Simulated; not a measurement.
According to PBEsol in a plane-wave PAW code, Ga in the hcp (Mg type) structure (P6_3/mmc) relaxes to a = 2.919 Å, c = 4.823 Å. Ga has 12 nearest neighbours from 2.92 Å (anticuboctahedral).

Electronic character: metallic (no gap). Gap from PBEsol with spin–orbit coupling: none (metallic).

The bulk modulus is 59.3 GPa. The relaxed-ion elastic constants in GPa are C11 = 64.2, C12 = 60.9, C13 = 50.5, C33 = 78.7, C44 = -3.2. The highest mode at Γ lies at 4.84 THz.

The start of the workflow was typed in or built on a structure type; neither database checked (COD, Materials Project) lists it. It is not the phase usual at ambient conditions (space group No. 64). The PBEsol relaxation kept the symmetry of its start. At this level the phase is mechanically unstable. As this level gives no gap, shear constants depend on the k-mesh and smearing (Fermi–Dirac, 0.1 eV here). As this level gives no gap, phonon frequencies hold no LO–TO term and depend on the k-mesh and smearing (Fermi–Dirac, 0.1 eV here). Axis ratios of metals converge slowly with the k-mesh, so a and c are less sure than the volume. On the denser mesh and wider smearing of the elastic run this cell carries a stress of 0.3 GPa. Spin–orbit coupling is left out wherever it is not named.

Potentials: the earlier of the program's two PAW sets. The files were generated under PBE; for other functionals the program regenerates the frozen cores, and for LDA and PBEsol the local potential too.
